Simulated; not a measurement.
A starting guess for SrAl₂H₂:

```
CELL_PARAMETERS angstrom
      4.52530     0.00000     0.00000
     -2.26265     3.91902     0.00000
      0.00000     0.00000     4.72140
ATOMIC_POSITIONS crystal
  H  0.33333 0.66667 0.09760
  H  0.66667 0.33333 0.90240
  Al 0.33333 0.66667 0.45890
  Al 0.66667 0.33333 0.54110
  Sr 0.00000 0.00000 0.00000
```

### Question
What pressure and largest force component does DFT-r²SCAN with PAW potentials find here?

### Answer
0.0 GPa and 0.07 eV/Å.

### Question
Cell and atoms are relaxed under the start's symmetry. What changes?

### Answer
The volume grows by 0.6 % and the energy changes by 0 meV/atom; space group P-3m1. Structure at the end of this first relaxation, on a coarse k-mesh:
```
CELL_PARAMETERS angstrom
      4.52009     0.00000     0.00000
     -2.26004     3.91451     0.00000
      0.00000     0.00000     4.76236
ATOMIC_POSITIONS crystal
  H  0.33333 0.66667 0.10231
  H  0.66667 0.33333 0.89769
  Al 0.33333 0.66667 0.45927
  Al 0.66667 0.33333 0.54073
  Sr 0.00000 0.00000 0.00000
```

The workflow started from an entry of the Crystallography Open Database (COD). Its standing as an ambient phase is unchecked. The r²SCAN relaxation kept the symmetry of its start; its stability against distortions is not shown here.

Potentials: the later of the program's two PAW sets.
